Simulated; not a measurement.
Screening note. A memory or back-end transistor wants light electrons for drive current and a wide gap for a vanishing off-current.

The yardstick is Si. Temperature 300 K, k_BT = 0.02585 eV; N_c and N_v are scaled from 300 K as T^1.5.

Where the numbers come from: gap: HSE06, on its own or a semilocal cell; electron mass: r²SCAN, conductivity mass at 300 K from full bands, harmonic mean over directions; N_c, N_v: r²SCAN, full bands at 300 K; conduction minimum: r²SCAN, band path. The D4 dispersion term is added in values of the rows WS2 (R3m, hR3), InSe (P-6m2, hP8). Cells of the HSE06 gaps: the r²SCAN cell for BaTiO3 (R3m, slightly distorted cubic perovskite), SnO2, SiS2 (I-42d, tI12), Mg3Sb2; the r²SCAN+D4 cell for WS2 (R3m, hR3), InSe (P-6m2, hP8); its own cell for Si, 4H-ZnS, Li2S. Band-transport values of BaTiO3 (R3m, slightly distorted cubic perovskite), Si, 4H-ZnS, SnO2, SiS2 (I-42d, tI12), Li2S, Mg3Sb2: cell and atoms relaxed with PBEsol. Band-transport values of WS2 (R3m, hR3), InSe (P-6m2, hP8): cell and atoms relaxed with PBEsol+d3bj.

Runs started from generated or typed cells of the structure named: Si (for some of its values); SnO2 (for some of its values); Mg3Sb2 (for some of its values). Whether these are the forms stable at ambient conditions was not checked: BaTiO3 (R3m, slightly distorted cubic perovskite). No claim is made that these are known or stable phases: WS2 (R3m, hR3); InSe (P-6m2, hP8); SiS2 (I-42d, tI12). Known as low-temperature phases: BaTiO3 (R3m, slightly distorted cubic perovskite). Spin–orbit coupling is left out unless named; in separate runs it moves the gap by WS2 (R3m, hR3) −0.14 eV (r²SCAN), Mg3Sb2 −0.12 eV (r²SCAN); it moves the gap of BaTiO3 (R3m, slightly distorted cubic perovskite), InSe (P-6m2, hP8), SnO2 by under 0.05 eV.

| crystal | E_g (eV) | electron mass (mₑ) | N_c (cm⁻³) | N_v (cm⁻³) | conduction minimum |
|---|---|---|---|---|---|
| BaTiO3 (R3m, slightly distorted cubic perovskite) | 3.96 | 1.3 | 1.3e20 | 3.3e20 | off the symmetry points ×6 |
| WS2 (R3m, hR3) | 1.63 | 0.50 | 5.2e19 | 1.0e19 | off the symmetry points ×6 |
| Si (diamond type), reference | 1.14 | 0.28 | 3.0e19 | 3.3e19 | off the symmetry points ×6 |
| InSe (P-6m2, hP8) | 1.17 | 0.12 | 9.7e17 | 2.0e19 | Γ |
| 4H-ZnS | 3.32 | 0.21 | 2.2e18 | 5.9e19 | Γ |
| SnO2 (rutile) | 2.84 | 0.22 | 2.4e18 | 4.7e19 | Γ |
| SiS2 (I-42d, tI12) | 4.20 | 0.51 | 9.5e18 | 1.4e20 | Γ |
| Li2S (anti-fluorite) | 4.33 | 0.40 | 1.9e19 | 1.8e20 | X ×3 |
| Mg3Sb2 (P-3m1) | 0.60 | 0.25 | 2.3e19 | 7.9e18 | off the symmetry points ×6 |

Definitions used: v = √(2k_BT/πm) = 3.346×10⁷ cm/s × √(k_BT/m), k_BT in eV and m in mₑ; log₁₀ n_i = ½ log₁₀(N_c N_v) + 1.5 log₁₀(T/300) − E_g/(2k_BT ln 10); relative velocity = v/v_ref.

**Question.** Work out injection velocity, log n_i and relative velocity for Li2S.

**Answer.** 
v = 3.346 × √(0.02585/0.40) = 0.851 × 10⁷ cm/s; log n_i: ½ log₁₀(1.9e19 × 1.8e20) + 1.5 log₁₀(300/300) − 4.33/(2 × 0.02585 × 2.3026) = −16.6; relative velocity: 0.851/1.017 = 0.84.

**Question.** Rank all rows by relative velocity, highest first.

**Answer.** The same steps for every row:

```csv
crystal,injection velocity (10⁷ cm/s),log₁₀ n_i (cm⁻³),velocity (relative)
"BaTiO3 (R3m, slightly distorted cubic perovskite)",0.472,−12.9,0.46
"WS2 (R3m, hR3)",0.761,5.7,0.75
"Si (diamond type), reference",1.017,9.9,1.00
"InSe (P-6m2, hP8)",1.553,8.8,1.53
4H-ZnS,1.174,−8.8,1.15
SnO2 (rutile),1.147,−4.8,1.13
"SiS2 (I-42d, tI12)",0.753,−15.7,0.74
Li2S (anti-fluorite),0.851,−16.6,0.84
Mg3Sb2 (P-3m1),1.076,14.1,1.06
```

Ranking by relative velocity, highest first: InSe (P-6m2, hP8) (1.53 ± 0.092), 4H-ZnS (1.15 ± 0.069) ≈ SnO2 (1.13 ± 0.068) ≈ Mg3Sb2 (1.06 ± 0.063) ≈ Si (1.00 ± 0.060), Li2S (0.84 ± 0.050), WS2 (R3m, hR3) (0.75 ± 0.045) ≈ SiS2 (I-42d, tI12) (0.74 ± 0.044), BaTiO3 (R3m, slightly distorted cubic perovskite) (0.46 ± 0.028). The ± follows from allowances picked for this note (electron mass 12 %), carried to first order and added in quadrature, each row's own inputs moving alone; ≈ joins neighbours closer than their two ± added in quadrature. 3 of the 8 others clearly beat the reference on this figure.

**Question.** How does electron mass go with gap in this set, and what is the usual reason?

**Answer.** The usual expectation is that electron mass rises with gap (wider gaps weaken band mixing, though valleys away from Γ need not follow). These rows show that weakly (rank correlation 0.47 over 9 rows).

Where spin–orbit coupling would split a band off the valence top, as in tetrahedral arsenides, selenides and heavier, N_v without it runs high. Real off-currents are set by defects, contacts and tunnelling long before the intrinsic limit. HSE06 gaps come from coarse meshes and special points. Where several phases of a formula are at hand, those over 0.1 eV/atom above the lowest were not drawn (by r²SCAN where it compared them, else by the largest value; a layered or molecular lowest phase counts only with a dispersion term); other phases could lie lower still. Crystals of Pb, Bi, Tl or Hg, those whose gap spin–orbit coupling moves by over 0.3 eV, and those of Te, I or Sb with no such test at hand were not drawn. Each row is the phase named, which need not be the stable one under ambient conditions. Rows were sampled with a lean to familiar crystals, related or not, whatever their agreement with measurement; tables with many equal figures were not kept. Limits of the draw: gap of 0.5 to 6.5 eV, mass under 1.5 mₑ; for masses, a gap over 0.5 eV at their level and directions within a factor of 2; no unfamiliar magnets, and cubic perovskites only if shown or known to be stable. As a rule kept out of such tables: 4f compounds, open-shell compounds run without a Hubbard term, cells found unstable in the tests at hand, cells close to a higher symmetry, and runs set to a pressure or over 12 % in volume from the crystal's fullest run.
